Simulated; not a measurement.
CoPdO2:
```
CoPdO2
1.0
    1.40700     0.81233     5.88052
   -1.40700     0.81233     5.88052
    0.00000    -1.62466     5.88052
Co Pd O
1 1 2
Direct
  0.50000   0.50000   0.50000
  0.00000   0.00000   0.00000
  0.88741   0.88741   0.88741
  0.11259   0.11259   0.11259
```

Relaxed with PBEsol.

Problem. Decompose the optical modes at the zone centre into irreducible representations, and say which are infrared and Raman allowed.

Solution. Point group -3m: Γ_opt = A1g + 2A2u + Eg + 2Eu. Infrared: A2u, Eu. Raman: A1g, Eg.

Problem. Assign frequencies (DFPT, PBEsol (plane waves, PAW)).

Solution. Eu 160, A2u 304, Eg 496, Eu 650, A1g 682, A2u 684 cm⁻¹.

Space group R-3m. The PBEsol relaxation kept the symmetry of its start; of distortions, only those at the zone centre were tested. The workflow began spin-polarised and lost its moments. No Hubbard U is applied. The compound may be a true metal, but semilocal functionals without U, or a wrong spin order, can also close a gap. As this level gives no gap, phonon frequencies hold no LO–TO term and depend on the k-mesh and smearing (Fermi–Dirac, 0.1 eV here).

Potentials: the earlier of the program's two PAW sets. The files were generated under PBE; for other functionals the program regenerates the frozen cores, and for LDA and PBEsol the local potential too.
